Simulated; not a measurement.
## A decomposition energy, worked out: BaMg2H3

Computed with DFT PBE, scalar-relativistic, plane waves, PAW. All cells share a 420 eV cutoff and Γ-centred k meshes spaced at most about 0.3 Å⁻¹ (about 0.25 or finer for metals, 2π included). No spin polarisation.

The zero of energy is the elements' standard structures at the same level (H₂ as a molecule); no fitted shifts are applied.

All energies are static (0 K, no zero-point motion). With hydrogen, zero-point motion can shift formation energies by some tens of meV/atom.

A trial structure of BaMg2H3 (reached from: close-packed anion layers stacked ABC; relaxed: space group P-3m1 (No. 164), a = 3.703 Å, c = 8.074 Å) has a formation energy of 0.106 eV/atom. At its composition the lowest mixture among the elements and 9 reference phases computed alike (others may be missing) consists of these:

| phase | source | ΔE_f (eV/atom) |
| --- | --- | --- |
| Mg (solid) | element | -0.002 |
| Ba2MgH6 (P-3m1) | Materials Project | -0.456 |

The lowest database cell of Mg (-0.002) lies slightly below the reference, hence the non-zero entry.

Task: Write the balanced decomposition and find its energy per atom, per formula unit and per mole of formula units.

Result: Balancing Ba, Mg and H gives 2 BaMg2H3 → 3 Mg + Ba2MgH6. The left side holds 12 atoms, and the products take 3/12 (Mg) and 9/12 (Ba2MgH6) of them. The mixture therefore lies at 3/12 × (-0.002) + 9/12 × (-0.456) = -0.343 eV/atom. The reaction energy is -0.343 − (0.106) = -0.449 eV/atom. Times 6 atoms that is -2.694 eV per BaMg2H3, and times 96.485 it is -260 kJ per mole of BaMg2H3. Decomposition is downhill, so the trial structure is unstable against this mixture.
